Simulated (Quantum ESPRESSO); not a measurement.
Field gradients of NaMgF3 from PBE PAW (JTH datasets; density from pw.x of a modified build of Quantum ESPRESSO, gradients reconstructed from it by a script). The input of pw.x:

```
&CONTROL
  calculation = 'scf'
  prefix = 'x'
  pseudo_dir = './pseudo'
  outdir = './out'
  tprnfor = .true.
/
&SYSTEM
  ibrav = 0
  nat = 5
  ntyp = 3
  ecutwfc = 60
  ecutrho = 240
  occupations = 'fixed'
  nbnd = 24
/
&ELECTRONS
  conv_thr = 1e-11
/
ATOMIC_SPECIES
Na 22.990 Na.GGA_PBE-JTH.UPF
Mg 24.305 Mg.GGA_PBE-JTH.UPF
F 18.998 F.GGA_PBE-JTH.UPF
CELL_PARAMETERS angstrom
    3.931085800000     0.000000000000     0.000000000000
    0.000000000000     3.931085800000     0.000000000000
    0.000000000000     0.000000000000     3.990348400000
ATOMIC_POSITIONS crystal
Na     0.000000000000     0.000000000000     0.000000000000
Mg     0.500000000000     0.500000000000     0.500000000000
F      0.500000000000     0.500000000000     0.000000000000
F      0.000000000000     0.500000000000     0.500000000000
F      0.500000000000     0.000000000000     0.500000000000
K_POINTS automatic
6 6 6 0 0 0
```
The cell was made here from a computed Materials Project entry: strained by +1 % along the cube axis and by -0.5 % across it, atoms relaxed (PBE without dispersion, pw.x of Quantum ESPRESSO, symmetry kept). The parent is NaMgF3 in Pm-3m; whether this form has been observed was not checked. Stability against distortions was not tested.

Vzz is the sum of three terms, each taken along its main axis: the smooth valence density, the ions (nucleus and frozen core) with the augmentation charges of all other spheres, and the all-electron minus smooth density in the atom's own sphere. The split hangs on the datasets.  Cores are frozen. Against all-electron runs on small test molecules, this scheme's |Vzz| missed by −6 to +4 % (−29 % in KF) on F. Mg had no test against all-electron runs.

```csv
site,smooth valence density,ions and other spheres,own sphere,Vzz (a.u.)
Mg (atom 2),0.024,-0.022,[?],[?]
F1 (atom 3),-0.201,0.269,[?],[?]
"F2 (atoms 4, 5)",-0.213,0.282,[?],[?]
```

Question: What belongs in the gaps?

Answer: 
- Mg (atom 2), own sphere: 0.040
- Mg (atom 2), Vzz (a.u.): 0.041
- F1 (atom 3), own sphere: 0.283
- F1 (atom 3), Vzz (a.u.): 0.351
- F2 (atoms 4, 5), own sphere: 0.278
- F2 (atoms 4, 5), Vzz (a.u.): 0.347
